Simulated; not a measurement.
input.yaml

```yaml
crystal:
  lattice:
    - [2.8675310643, 0.0, 0.0]
    - [0.0, 2.8675310643, 0.0]
    - [0.0, 0.0, 3.7995682306]
  atoms:
    - { symbol: Mg, position: [0.0, 0.0, 0.0] }
    - { symbol: Si, position: [0.5, 0.5, 0.5] }
basis:
  ecutwfc: 420
kpoints:
  mp_grid: { grid: [14, 14, 10] }
hamiltonian:
  xc: pbe
scf:
  occupations: { method: gaussian, width: 0.1 }
output:
  forces: true
  stress: true
  eigenvalues: true
```

Run as
```bash
dft run input.yaml --threads 1 --pin off --max-ram 1331MiB --backend cpu --events-out ev --progress --plain --runs-dir out
```

All numbers below come from an electronic-structure code, DFT PBE, scalar-relativistic, plane waves, PAW.

Abridged output (iterations and final results):

```
SCF iter   1: F=—  HF=-2559.315093 eV  |F-HF|=—  |Δ(HF+E_count)|=         —  Δρ=2.57e-3  dr2=1.70e-3  ethr=1.77e-3  ⟨swp⟩=5.0  Hψ=14875  notcnv=0
SCF iter   2: F=—  HF=-2559.315009 eV  |F-HF|=—  |Δ(HF+E_count)|=   8.38e-5  Δρ=1.66e-3  dr2=7.57e-4  ethr=1.21e-5  ⟨swp⟩=1.6  Hψ=4353  notcnv=0
SCF iter   3: F=—  HF=-2559.315014 eV  |F-HF|=—  |Δ(HF+E_count)|=   5.74e-6  Δρ=4.03e-4  dr2=5.23e-5  ethr=5.41e-6  ⟨swp⟩=2.1  Hψ=2859  notcnv=0
SCF iter   4: F=—  HF=-2559.314995 eV  |F-HF|=—  |Δ(HF+E_count)|=   1.99e-5  Δρ=1.16e-4  dr2=4.16e-6  ethr=3.73e-7  ⟨swp⟩=2.9  Hψ=3885  notcnv=0
SCF iter   5: F=—  HF=-2559.314993 eV  |F-HF|=—  |Δ(HF+E_count)|=   1.28e-6  Δρ=2.85e-5  dr2=6.57e-7  ethr=2.97e-8  ⟨swp⟩=2.1  Hψ=3594  notcnv=0
SCF iter   6: F=-2559.314993 eV  HF=-2559.314993 eV  |F-HF|=2.30e-8  |Δ(HF+E_count)|=   2.20e-7  Δρ=9.94e-6  dr2=3.09e-8  ethr=7.14e-10  ⟨swp⟩=3.5  Hψ=8692  notcnv=0
SCF 1 converged in 6 iterations: F = -2559.314993 eV  dr2 = 3.09e-8
SCF converged after 6 iterations
Free energy (F): -2559.314993 eV
Harris-Foulkes:  -2559.314993 eV  (|F-HF|=2.30e-8)
Internal energy: -2559.311145 eV  (E = F + TS)
E sigma→0 (E₀):  -2559.313069 eV
Entropy (-TS):   -0.003848 eV (-1.924 meV/atom)
Fermi energy:    9.531330 eV
--- Per-component energies (eV) ---
  E_band       = -303.654286
  E_kinetic    = 118.148321
  E_local      = -1604.971290  (includes V_loc(G=0)·N_el)
  E_nonlocal   = 121.516051
  E_hartree    = 588.494687
  E_xc         = -85.766751
  E_vxc        = -86.260171  (∫ρ·V_xc dr)
  E_paw        = -804.324213  (= ΣΔE_a)
  E_vpaw       = -29.077474  (= ΣTr[D̂ρ^β])
  E_aug_tail   = 0.000005  (compensation charges beyond the density's cutoff)
  E_ewald      = -892.407954
  E_smearing   = -0.003848  (= −TS)
--- Forces (eV/Å), atoms counted from 1 ---
  atom   1  Mg     0.00000000     0.00000000     0.00000000
  atom   2  Si     0.00000000     0.00000000     0.00000000
--- Stress (GPa, compression-positive) ---
        8.226836       0.000000       0.000000
        0.000000       8.226836       0.000000
        0.000000       0.000000      11.517383
  P = ⅓ Tr σ = 9.3237 GPa (93.237 kbar)
--- Band table (eV; the first three rows and the last of 216) ---
  k-point 0: bands = ["-66.4213", "-33.1661", "-33.1557", "-33.1557", "-2.3314", "7.1474", "9.4221", "13.7524", "13.7524", "14.5531", "18.1642"]
  k-point 1: bands = ["-66.4213", "-33.1663", "-33.1557", "-33.1557", "-2.2452", "6.1783", "10.5737", "13.8032", "13.8032", "14.6463", "18.2509"]
  k-point 2: bands = ["-66.4213", "-33.1671", "-33.1557", "-33.1557", "-1.9949", "4.7411", "12.5627", "13.9459", "13.9459", "14.9215", "18.5027"]
  k-point 215: bands = ["-66.4123", "-33.2054", "-33.2054", "-33.1565", "6.3562", "6.9750", "6.9750", "8.4991", "10.5890", "10.6300", "10.6300"]
```

The run converged.

The PBE single point behind this (2 atoms in its input) needed 8.7 s of wall time on one thread (processor not recorded). The program was a development build.
